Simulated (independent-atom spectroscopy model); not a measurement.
Calculated thin-foil intensities (RBEB ionisation, xraylib yields and rates) for an ideal detector. Only a fixed set of main lines is modelled (Kα, Kβ; from Sc Lℓ, Lη, Lα, Lβ1-4,6,15, Lγ1-3; from Gd Mα and Mβ, which are rough), and Siegbahn partners within 80 eV are merged at their weighted mean. Lines under 0.5 % are left out. Conditions: 60 keV beam, spectrum up to 10 keV.

Task: Which composition gives this spectrum?

| energy (keV) | relative intensity |
| --- | --- |
| 0.884 | 1.4 |
| 0.907 | 0.51 |
| 1.012 | 25.4 |
| 1.035 | 9.9 |
| 1.107 | 1.3 |
| 1.120 | 4.7 |
| 1.155 | 1.8 |
| 1.282 | 100.0 |
| 1.317 | 42.2 |
| 1.384 | 5.9 |
| 4.121 | 1.5 |
| 4.649 | 39.8 |
| 5.042 | 17.4 |
| 5.062 | 2.6 |
| 5.143 | 4.0 |
| 5.384 | 6.5 |
| 5.792 | 2.9 |
| 6.069 | 1.6 |
| 8.631 | 17.3 |
| 9.572 | 2.4 |

In this model the signal per atom, relative to the largest, is 1.00 for the peak at 1.012, 0.986 for the peak at 1.282, 0.784 for the peak at 4.649.

A. La₂ZnAs₂
B. La₂ZnAs₄
C. La₂ZnAs₆
D. LaZn₃As₃

Result: B. Assignments: 0.884 Zn Lℓ, 0.907 Zn Lη, 1.012 Zn Lα1,2, 1.035 Zn Lβ1, 1.107 Zn Lβ3,4, 1.120 As Lℓ, 1.155 As Lη, 1.282 As Lα1,2, 1.317 As Lβ1, 1.384 As Lβ3,4, 4.121 La Lℓ, 4.649 La Lα1,2, 5.042 La Lβ1, 5.062 La Lβ4, 5.143 La Lβ3, 5.384 La Lβ2,15, 5.792 La Lγ1, 6.069 La Lγ2,3, 8.631 Zn Kα1,2, 9.572 Zn Kβ1,3. Intensity over signal per atom gives Zn 25.4/1.00 ≈ 25, As 100.0/0.986 ≈ 100, La 39.8/0.784 ≈ 51, in the ratio 1 : 4 : 2.
